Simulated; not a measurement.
# Polymorphs of LiC₆

The calculation used DFT PBE, scalar-relativistic, plane waves, PAW. Settings: cutoff 420 eV, Γ-centred meshes spaced at most about 0.3 Å⁻¹, and about 0.25 Å⁻¹ or finer for metals (2π included), Gaussian smearing. No spin polarisation.

Formation energies are uncorrected and refer to the elements' standard structures at the same level.

These are static total energies at zero pressure. Larger cells and other orderings weren't all tried, so the list isn't exhaustive. No dispersion correction is applied, so the spacing and binding between layers, chains or molecules are poorly described (P-6m2), and this can change margins and order among such cells. In P6/mmm, Pm-3m, P4/mmm, P-6m2 an odd number of electrons in the primitive cell allows no gap without spin; a larger cell or a magnetic state could open one. The reference form of C is held partly by dispersion forces, which this level lacks.

Invented guesses and database cells were relaxed alike, and ends that match in structure were merged. ΔE counts from the first row. Coordination counts C atoms around Li (those within 1.25 times the shortest such distance or 1.15 times the sum of covalent radii; a plus sign parts nearer from farther groups; the shortest distance is added where it is long for a bond). The ends were matched against large subsets of the Crystallography Open Database and the Materials Project, so a missing match doesn't prove that a structure is unreported.

| # | reached from | type and space group | atoms | Å³/atom | coordination | ΔE (meV/atom) | gap on mesh (eV) | in databases |
| --- | --- | --- | --- | --- | --- | --- | --- | --- |
| 1 | a Materials Project cell | P6/mmm (No. 191) | 7 | 8.7 | Li 12 | 0 | 0.00 | Materials Project |
| 2 | CaB6 type (Pm-3m) | Pm-3m (No. 221) | 7 | 8.0 | Li 24 from 2.8 Å | 2100 | 0.00 | no match |
| 3 | random cell | P4/mmm (No. 123) | 7 | 9.1 | Li 2+8 | 2616 | 0.00 | no match |
| 4 | random cell | P-6m2 (No. 187) | 7 | 9.1 | Li 6 | 2777 | 0.00 | no match |

The lowest: Space group P6/mmm (No. 191), hexagonal, a = 4.324 Å, c = 3.753 Å. Li has 12 C at 2.37 Å; around C lie 3 C at 1.44 Å and 2 Li at 2.37 Å. Its energy over the elements is −0.01 eV/atom. The formation energy is too near zero to say whether this cell lies below the elements. 

```
Li C
1.0
     4.32376    0.00000    0.00000
    -2.16188    3.74449    0.00000
     0.00000    0.00000    3.75254
Li C
1 6
Cartesian
  0.0000 0.0000 0.0000
  -0.7212 1.2491 1.8763
  1.4407 2.4954 1.8763
  1.4424 0.0000 1.8763
  -1.4407 2.4954 1.8763
  0.7212 1.2491 1.8763
  2.8814 0.0000 1.8763
```

The second: Space group Pm-3m (No. 221), cubic, a = 3.822 Å. Around Li lie 24 C at 2.79 Å; C has 1 C at 1.34 Å, 4 C at 1.75 Å, 1 C at 2.48 Å and 4 Li at 2.79 Å. Counting C atoms around Li, the first has Li 12 and the second has Li 24 from 2.8 Å. Cells relaxed within their symmetry can be saddle points.

```cif
data_structure
_symmetry_space_group_name_H-M 'Pm-3m'
_symmetry_Int_Tables_number 221
_cell_length_a 3.8225
_cell_length_b 3.8225
_cell_length_c 3.8225
_cell_angle_alpha 90.000
_cell_angle_beta 90.000
_cell_angle_gamma 90.000
_cell_volume 55.85
loop_
_atom_site_label
_atom_site_type_symbol
_atom_site_symmetry_multiplicity
_atom_site_Wyckoff_symbol
_atom_site_fract_x
_atom_site_fract_y
_atom_site_fract_z
_atom_site_occupancy
Li1 Li 1 a 0.00000 0.00000 0.00000 1
C1 C 6 f 0.50000 0.50000 0.17572 1
```

Some types were kept out of the candidates beforehand, so the set may lack a known form.
